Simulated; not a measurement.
# Is this Bi₂Te₅ stable against decomposition?

All numbers below come from an electronic-structure code, DFT PBE, scalar-relativistic, plane waves, PAW. Settings: cutoff 420 eV, Γ-centred meshes spaced at most about 0.3 Å⁻¹, and about 0.25 Å⁻¹ or finer for metals (2π included), Gaussian smearing. No spin polarisation.

The zero of energy is the elements' standard structures at the same level; no fitted shifts are applied.

These are static total energies at zero pressure. No dispersion correction is applied, so the spacing and binding between layers, chains or molecules are poorly described (Bi2Te3 R-3m). These runs have no spin–orbit coupling, which can matter for Bi and Te. The reference form of Te is held partly by dispersion forces, which this level lacks.

The competitors are the elements and 6 reference phases of this chemical system (from databases or known types: Bi2Te, Bi2Te3, Bi4Te3, Bi8Te9, BiTe, BiTe3), relaxed at the same level; other known phases may be missing.

The candidate was reached from: random cell.

```
CELL_PARAMETERS angstrom
8.93356 0.00000 0.00000
0.00000 8.93356 0.00000
0.00000 0.00000 3.23607
ATOMIC_POSITIONS crystal
Bi 0.50000 0.00000 0.00000
Bi 0.00000 0.50000 0.00000
Te 0.74009 0.74009 0.00000
Te 0.25991 0.25991 0.00000
Te 0.25991 0.74009 0.00000
Te 0.74009 0.25991 0.00000
Te 0.50000 0.50000 0.50000
```

Question: Into what would it decompose?

Answer: Its formation energy is 0.170 eV/atom. The lowest competing mixture at this composition is this:

```
 phase     space group   source  share of atoms  ΔE_f (eV/atom)
    Te               -  element          0.2857           0.000
Bi2Te3  R-3m (No. 166)      COD          0.7143          -0.241
```

The mixture lies at -0.172 eV/atom, and the candidate lies 0.34 eV/atom above it. The candidate matches no cell in the subsets of the Crystallography Open Database and the Materials Project at hand. A phase this far over the hull is unlikely to be made.
